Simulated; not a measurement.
## Sn2PtF: balancing the decomposition

Computed with DFT PBE, scalar-relativistic, plane waves, PAW. All cells share a 420 eV cutoff and Γ-centred k meshes spaced at most about 0.3 Å⁻¹ (about 0.25 or finer for metals, 2π included). No spin polarisation.

Energies over the elements count from the elements' standard structures at the same level (F₂ as a molecule), with no fitted energy shifts. The references include grey tin.

Temperature and zero-point effects are left out. Spin–orbit coupling, which can matter for Pt, is left out. In Sn2PtF P4/mmm an odd number of electrons in the primitive cell allows no gap without spin; a larger cell or a magnetic state could open one. A magnetic state wasn't ruled out in cells without spin, among them Sn2PtF P4/mmm.

A trial structure of Sn2PtF (reached from: BaAgO2 type (P4/mmm); relaxed: space group P4/mmm (No. 123), a = 5.213 Å, c = 3.050 Å) has a formation energy of -0.726 eV/atom. At its composition the lowest mixture among the elements and 11 reference phases computed alike (known compounds that weren't computed, and may change it: PtF5) consists of these:

```json
{"phase": "SnF2 (P2_12_12_1)", "source": "COD", "ΔE_f (eV/atom)": "-2.266"}
{"phase": "Sn3Pt2 (P6_3/mmc)", "source": "Materials Project", "ΔE_f (eV/atom)": "-0.494"}
```

Question: Write the balanced decomposition and find its energy per atom, per formula unit and per mole of formula units.

Answer: Balancing Sn, Pt and F gives 2 Sn2PtF → SnF2 + Sn3Pt2. The left side holds 8 atoms, and the products take 3/8 (SnF2) and 5/8 (Sn3Pt2) of them. The mixture therefore lies at 3/8 × (-2.266) + 5/8 × (-0.494) = -1.159 eV/atom. The reaction energy is -1.159 − (-0.726) = -0.433 eV/atom. Times 4 atoms that is -1.732 eV per Sn2PtF, and times 96.485 it is -167 kJ per mole of Sn2PtF. Decomposition is downhill, so the trial structure is unstable against this mixture.
